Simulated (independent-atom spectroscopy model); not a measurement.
Model calculation of the specular X-ray reflectivity by Parratt recursion with Névot-Croce roughness and Henke factors; no beam divergence or background; θ is the grazing angle of incidence, not 2θ. Photon energy 8047.8 eV (λ = 1.5406 Å).

Question: A film of Cr lies on SiC (density 3.21 g/cm³, roughness 0.19 nm). What thickness, density and surface roughness give this curve?

(θ (°), log₁₀ R): (0.070, -0.02), (0.090, -0.02), (0.110, -0.03), (0.130, -0.04), (0.150, -0.04), (0.170, -0.05), (0.190, -0.06), (0.210, -0.07), (0.230, -0.08), (0.250, -0.09), (0.270, -0.11), (0.290, -0.13), (0.310, -0.16), (0.330, -0.22), (0.350, -0.34), (0.370, -0.58), (0.390, -0.81), (0.410, -1.03), (0.430, -1.09), (0.450, -1.42), (0.470, -1.43), (0.490, -1.43), (0.510, -1.78), (0.530, -1.86), (0.550, -1.71), (0.570, -1.90), (0.590, -2.30), (0.610, -2.12), (0.630, -2.01), (0.650, -2.28), (0.670, -2.69), (0.690, -2.40), (0.710, -2.28), (0.730, -2.55), (0.750, -3.05), (0.770, -2.72), (0.790, -2.53), (0.810, -2.73), (0.830, -3.33), (0.850, -3.11), (0.870, -2.79), (0.890, -2.88), (0.910, -3.43), (0.930, -3.60), (0.950, -3.08), (0.970, -3.03), (0.990, -3.41), (1.010, -4.19), (1.030, -3.47), (1.050, -3.22), (1.070, -3.41), (1.090, -4.22), (1.110, -4.04), (1.130, -3.48), (1.150, -3.47), (1.170, -3.95), (1.190, -5.09), (1.210, -3.88), (1.230, -3.63), (1.250, -3.83)

Answer: The curve was made with thickness 46.8 nm, density 6.54 g/cm³ and roughness 0.8 nm. In a fit the fringe spacing fixes the thickness, the fringe contrast, and the critical angle where the film's is the higher one, the density, and the decay at high angle the roughness. Three successive clear minima on this grid, from 1.01° to 1.19°, give λ/(2Δsin θ) ≈ 49 nm without a refraction correction.
